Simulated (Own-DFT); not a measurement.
# What random displacements cost in twinned zincblende GaAs, 48 atoms (As24Ga24)

These are calculations, not measurements. They come from Own-DFT, an in-house plane-wave density functional program, since retired, whose code no person has reviewed. Each row is one single-point run on a periodic cell that was not relaxed, without spin or spin-orbit coupling.

Settings of every run: PBE; PseudoDojo norm-conserving scalar-relativistic files; cutoff 42 hartree; 4 x 4 x 2 k mesh centred on Gamma; Fermi-Dirac smearing of 0.1 eV.

Known limits: forces on such cells moved up to 12 meV/angstrom on a denser k mesh; stress not checked against mesh or cutoff.

Cell vectors in Å: (5.653, -5.653, 0.000); (0.000, 5.653, -5.653); (11.307, 11.307, 11.307). In each run every atom was moved at random and independently from its ideal site; u is the rms move along one axis. E is the free energy for each atom above the fitted value at u = 0, and F the rms of the force components.

```
run,u (Å),E (meV/atom),F (eV/Å),largest force (eV/Å),P (GPa)
1,0.0292,15.7,0.384,1.22,3.58
2,0.0305,15.8,0.389,1.34,3.58
3,0.0576,55.5,0.786,3.56,4.09
4,0.0588,?,?,?,?
5,0.0908,133.4,1.305,4.74,5.16
6,0.0960,174.2,1.562,7.39,5.78
7,0.1058,201.1,1.653,7.61,6.01
```

## Worked fit

For small independent moves the energy grows as E = (3/2) K u², with K the mean stiffness felt by one atom. The runs with u up to 0.11 Å give K = 11.7 ± 0.4 eV/Å², with residuals divided by u² + 0.0006 Å², since the noise grows with the moves. The scatter is 3.2 meV/atom at u = 0.05 Å. The forces follow F = G u with G = 14.4 eV/Å²; no force at u = 0 is resolved. G exceeds K because the moves of its neighbours add to the force on an atom, and stiffness differs between atoms. The pressure follows P = 3.34 + 242 u² GPa: at fixed volume, shortened bonds push harder than stretched ones pull.

## Withheld run

Question: what energy and rms force should run 4 give?

The fit gives 60 ± 5 meV/atom and about 0.85 eV/Å. The calculation gave 53.2 meV/atom and 0.736 eV/Å.
